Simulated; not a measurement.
TiPbO3 (cubic perovskite)

```cif
data_O3PbTi
_chemical_formula_sum 'Pb1 Ti1 O3'
_space_group_name_H-M_alt 'Pm-3m'
_space_group_IT_number 221
_space_group_name_Hall '-P 4 2 3'
_cell_length_a 3.91924
_cell_length_b 3.91924
_cell_length_c 3.91924
_cell_angle_alpha 90.000
_cell_angle_beta 90.000
_cell_angle_gamma 90.000
loop_
_atom_site_label
_atom_site_type_symbol
_atom_site_symmetry_multiplicity
_atom_site_Wyckoff_symbol
_atom_site_fract_x
_atom_site_fract_y
_atom_site_fract_z
_atom_site_occupancy
Pb1 Pb 1 a 0.00000 0.00000 0.00000 1
Ti1 Ti 1 b 0.50000 0.50000 0.50000 1
O1 O 3 c 0.00000 0.50000 0.50000 1
```

Two coordinates are scanned: the volume, and the ratio of the stretch along z (the conventional c axis) to the stretch across it. Atoms keep their fractional coordinates.

These are PBEsol (plane waves to 420 eV, PAW, scalar-relativistic) values and carry that method's errors. k mesh 9×9×9 (Γ-centred), Fermi-Dirac smearing 0.05 eV. The energy includes the smearing's −TS. Spin-orbit coupling is left out, though Pb is heavy. This is a high-temperature form of TiPbO3. TiPbO3 is run without spin polarisation. TiPbO3 was relaxed with its symmetry unable to fall. The zero of ΔE is the relaxed starting cell.

```json
[
 {"ΔE (kJ/mol of atoms)": "(c/a)/(c/a)₀ = 0.960", "V/V₀ = 0.960": "2.14", "V/V₀ = 0.973": "1.42", "V/V₀ = 0.987": "0.98", "V/V₀ = 1.000": "0.81", "V/V₀ = 1.013": "0.89", "V/V₀ = 1.027": "…", "V/V₀ = 1.040": "1.72"},
 {"ΔE (kJ/mol of atoms)": "(c/a)/(c/a)₀ = 0.973", "V/V₀ = 0.960": "1.60", "V/V₀ = 0.973": "0.91", "V/V₀ = 0.987": "0.50", "V/V₀ = 1.000": "0.35", "V/V₀ = 1.013": "0.45", "V/V₀ = 1.027": "0.78", "V/V₀ = 1.040": "1.32"},
 {"ΔE (kJ/mol of atoms)": "(c/a)/(c/a)₀ = 0.987", "V/V₀ = 0.960": "1.29", "V/V₀ = 0.973": "0.61", "V/V₀ = 0.987": "0.22", "V/V₀ = 1.000": "0.09", "V/V₀ = 1.013": "0.20", "V/V₀ = 1.027": "0.55", "V/V₀ = 1.040": "1.10"},
 {"ΔE (kJ/mol of atoms)": "(c/a)/(c/a)₀ = 1.000", "V/V₀ = 0.960": "…", "V/V₀ = 0.973": "0.52", "V/V₀ = 0.987": "0.13", "V/V₀ = 1.000": "0.00", "V/V₀ = 1.013": "0.12", "V/V₀ = 1.027": "0.47", "V/V₀ = 1.040": "1.02"},
 {"ΔE (kJ/mol of atoms)": "(c/a)/(c/a)₀ = 1.013", "V/V₀ = 0.960": "1.29", "V/V₀ = 0.973": "0.61", "V/V₀ = 0.987": "0.21", "V/V₀ = 1.000": "0.08", "V/V₀ = 1.013": "0.20", "V/V₀ = 1.027": "0.54", "V/V₀ = 1.040": "1.10"},
 {"ΔE (kJ/mol of atoms)": "(c/a)/(c/a)₀ = 1.027", "V/V₀ = 0.960": "1.56", "V/V₀ = 0.973": "0.87", "V/V₀ = 0.987": "0.46", "V/V₀ = 1.000": "0.31", "V/V₀ = 1.013": "0.42", "V/V₀ = 1.027": "0.75", "V/V₀ = 1.040": "1.29"},
 {"ΔE (kJ/mol of atoms)": "(c/a)/(c/a)₀ = 1.040", "V/V₀ = 0.960": "2.00", "V/V₀ = 0.973": "1.29", "V/V₀ = 0.987": "0.85", "V/V₀ = 1.000": "0.69", "V/V₀ = 1.013": "0.76", "V/V₀ = 1.027": "1.08", "V/V₀ = 1.040": "1.60"}
]
```

Some entries are withheld; supply them.


- (c/a)/(c/a)₀ = 0.960, V/V₀ = 1.027: 1.19
- (c/a)/(c/a)₀ = 1.000, V/V₀ = 0.960: 1.20

(Under strain, the slope of the energy per volume gives the stress and its curvature an elastic modulus.)
